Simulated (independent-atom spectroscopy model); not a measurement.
X-ray reflectivity of Ta / IrO₂ / Sn / SiO₂

Simulated: specular X-ray reflectivity by Parratt recursion with Névot-Croce roughness and Henke factors; no beam divergence or background; θ is the grazing angle of incidence, not 2θ. Photon energy 6930.3 eV; layers from the top.

```
layer  density (g/cm³)  thickness (nm)  roughness of its top (nm)
   Ta            15.32              37                       0.34
 IrO₂            10.69            11.6                       0.62
   Sn             6.43            36.1                       0.41
 SiO₂              2.2       substrate                       0.38
```

```
θ (°)  log₁₀ R
 0.06    -0.01
 0.07    -0.01
 0.08    -0.01
 0.09    -0.01
  0.1    -0.02
 0.11    -0.02
 0.12    -0.02
 0.13    -0.02
 0.14    -0.02
 0.15    -0.02
 0.16    -0.03
 0.17    -0.03
 0.18    -0.03
 0.19    -0.03
  0.2    -0.03
 0.21    -0.03
 0.22    -0.04
 0.23    -0.04
 0.24    -0.04
 0.25    -0.04
 0.26    -0.04
 0.27    -0.05
 0.28    -0.05
 0.29    -0.05
  0.3    -0.05
 0.31    -0.06
 0.32    -0.06
 0.33    -0.06
 0.34    -0.06
 0.35    -0.07
 0.36    -0.07
 0.37    -0.07
 0.38    -0.08
 0.39    -0.08
  0.4    -0.09
 0.41    -0.09
 0.42    -0.09
 0.43    -0.10
 0.44    -0.10
 0.45    -0.11
```

Away from its ends the grid shows no minima deeper than 0.02 in log₁₀ R, and log₁₀ R is -0.1 at 0.45°.
